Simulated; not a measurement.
MgO:
```yaml
crystal:
  lattice:
    - [0.00000, 2.10748, 2.10748]
    - [2.10748, 0.00000, 2.10748]
    - [2.10748, 2.10748, 0.00000]
  atoms:
    - { symbol: Mg, position: [0.00000, 0.00000, 0.00000] }
    - { symbol: O, position: [0.50000, 0.50000, 0.50000] }
```

Relaxed with PBEsol.

Problem. Which orbitals make up the states near the band edges in PBEsol (plane waves, PAW)?

Solution. Top 1 eV of the valence band: O 2p 98 %. Bottom 1 eV of the conduction band: Mg 3s 54 %, O 2s 35 %, O 2p 9 %. Projections are on Löwdin-orthogonalised atomic valence shells; empty p or d shells of many metals are not among them.

Problem. Tabulate the density of states.

Solution. States/eV per cell of 2 atoms, in 0.25 eV bins, energy from the valence-band maximum.

```tsv
E (eV)	total	O 2p	Mg 3s	O 2s
-4.80	0.00	0.00	0.00	0.00
-4.55	0.18	0.14	0.04	0.00
-4.30	0.45	0.35	0.09	0.00
-4.05	0.87	0.72	0.13	0.01
-3.80	2.03	1.73	0.23	0.03
-3.55	2.08	1.75	0.25	0.04
-3.30	0.90	0.75	0.10	0.03
-3.05	0.39	0.31	0.05	0.02
-2.80	0.70	0.61	0.05	0.02
-2.55	0.84	0.75	0.04	0.02
-2.30	0.91	0.84	0.03	0.01
-2.05	0.98	0.91	0.02	0.01
-1.80	1.05	0.98	0.02	0.01
-1.55	1.51	1.43	0.03	0.01
-1.30	2.42	2.33	0.02	0.01
-1.05	2.65	2.57	0.01	0.00
-0.80	2.85	2.79	0.00	0.00
-0.55	1.94	1.90	0.00	0.00
-0.30	0.99	0.98	0.00	0.00
-0.05	0.27	0.27	0.00	0.00
0.20	0.00	0.00	0.00	0.00
0.45	0.00	0.00	0.00	0.00
0.70	0.00	0.00	0.00	0.00
0.95	0.00	0.00	0.00	0.00
1.20	0.00	0.00	0.00	0.00
1.45	0.00	0.00	0.00	0.00
1.70	0.00	0.00	0.00	0.00
1.95	0.00	0.00	0.00	0.00
2.20	0.00	0.00	0.00	0.00
2.45	0.00	0.00	0.00	0.00
2.70	0.00	0.00	0.00	0.00
2.95	0.00	0.00	0.00	0.00
3.20	0.00	0.00	0.00	0.00
3.45	0.00	0.00	0.00	0.00
3.70	0.00	0.00	0.00	0.00
3.95	0.00	0.00	0.00	0.00
4.20	0.00	0.00	0.00	0.00
4.45	0.00	0.00	0.00	0.00
4.70	0.00	0.00	0.00	0.00
4.95	0.02	0.00	0.01	0.01
5.20	0.03	0.00	0.01	0.01
5.45	0.04	0.00	0.02	0.01
5.70	0.05	0.01	0.03	0.01
5.95	0.06	0.01	0.03	0.02
6.20	0.07	0.01	0.04	0.02
6.45	0.09	0.02	0.05	0.02
6.70	0.11	0.02	0.06	0.03
6.95	0.13	0.02	0.07	0.03
7.20	0.16	0.03	0.09	0.03
7.45	0.20	0.04	0.11	0.04
7.70	0.30	0.04	0.15	0.04
7.95	0.44	0.05	0.18	0.04
8.20	0.45	0.05	0.18	0.04
8.45	0.46	0.05	0.19	0.03
8.70	0.48	0.05	0.19	0.03
8.95	0.50	0.05	0.19	0.02
9.20	0.63	0.05	0.20	0.02
9.45	0.82	0.05	0.23	0.02
```

Space group Fm-3m (rock salt). Symmetry was held in the PBEsol relaxation; phonons on a q-mesh show no instability. The volume moved by -16 % from the start of the relaxation.

Potentials: the earlier of the program's two PAW sets. The files were generated under PBE; for other functionals the program regenerates the frozen cores, and for LDA and PBEsol the local potential too.
